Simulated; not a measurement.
Ti₂N (anti-anatase, space group No. 141) under volume change, plane-wave PAW PBEsol, shape and atoms relaxed at each volume.

```tsv
V (Å³/atom)	E − E(relaxed) (meV/atom)	P (GPa)
11.218	69.8	21.80
11.587	29.4	13.42
11.957	7.0	6.21
12.327	0.0	0.01
12.697	6.3	-5.29
13.067	23.8	-9.82
13.436	51.1	-13.70
```

Q: What does a third-order Birch–Murnaghan fit give for V₀, B₀ and B′?

A: V₀ = 12.33 Å³/atom, B₀ = 190 GPa, B′ = 4.1.

Space group I4_1/amd (anti-anatase). The workflow started from a Materials Project entry (that database holds measured and hypothetical structures alike); the Crystallography Open Database files this formula in space group No. 141, but the cells were not matched. Whether it is the stable phase at ambient conditions was not checked. The cell was relaxed with PBEsol under the symmetry of its start; of distortions, only those at the zone centre were tested. The run is not spin-polarised.

Potentials: the later of the program's two PAW sets.
